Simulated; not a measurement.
**CsBr (zincblende) under strain**

CsBr in the zincblende structure, relaxed with r2SCAN. Space group F-43m (No. 216), cubic; conventional cell a = 8.184 Å, 68.51 Å³ an atom. Cs is surrounded by 4 Br at 3.54 Å; Br is surrounded by 4 Cs at 3.54 Å.

The axes x, y and z are those of this cell:
```
Cs Br
1.0
     0.00000    4.09177    4.09177
     4.09177    0.00000    4.09177
     4.09177    4.09177    0.00000
Cs Br
1 1
Cartesian
  0.0000 0.0000 0.0000
  2.0459 2.0459 2.0459
```

Unstrained: PBE gives an indirect gap of 3.970 eV, from W to Γ; the least direct gap is 4.155 eV at Γ. The r2SCAN gap is indirect, 4.556 eV (W to Γ), below the direct gap of 4.739 eV at Γ. The HSE06 gap is indirect, 5.030 eV (W to Γ), below the direct gap of 5.222 eV at Γ. Meshes: PBE 6×6×6, r2SCAN 6×6×6, HSE06 4×4×4. Strains are changes of length per length. After each strain the atoms were relaxed again with r2SCAN within the symmetry that the strain leaves, so tilts or polar shifts that break it weren't tested; points keep the names that they have in the unstrained zone. These are computed values for a spin-unpolarised cell that may be hypothetical; none is a measurement.

Changes of the least gap in eV (an overlap counts as a negative gap):
```tsv
strain	volume change (%)	space group	PBE	r2SCAN	HSE06	energy rise, r2SCAN (meV/atom)
epitaxial +1.13 % in the xy plane, free normal strain -2.96 %	-0.8	I-4m2	–	–	-0.002	–
uniaxial +4.34 % along z	+4.3	I-4m2	–	–	-0.064	–
uniaxial +3.14 % along [111]	+3.1	R3m	-0.043	-0.030	-0.046	2.6
```

Epitaxial +1.13 % in the xy plane, free normal strain -2.96 %. HSE06: the gap goes from 5.030 to 5.028 eV (-0.002 eV).

Uniaxial +4.34 % along z, other directions held. HSE06: the gap goes from 5.030 to 4.966 eV (-0.064 eV).

Uniaxial +3.14 % along [111], other directions held. HSE06: the gap goes from 5.030 to 4.984 eV (-0.046 eV); the edges move from W → Γ to X → Γ. Stress change with r2SCAN, compression positive: xx -0.21, yy -0.21, zz -0.21, xy -0.04, xz -0.04, yz -0.04 GPa.

The runs are scalar-relativistic, without spin-orbit coupling.

The meshes of the hybrids are coarse, so their gaps aren't converged to the digits shown.

Wall times with 2 atoms in the input: PBE single point (2 runs), 1.8 to 5.8 s each; r2SCAN single point (2 runs), 4.2 to 17 s each; HSE06 single point (4 runs), 30 s to 5.5 min each. They ran on 2 to 4 threads (processor not recorded). Launch command of the longest: `dft run input.yaml --threads 2 --pin off --max-ram 2211MiB --backend cpu --events-out ev --progress --plain --runs-dir out`. Each time covers all that its run computed. The program was a development build.
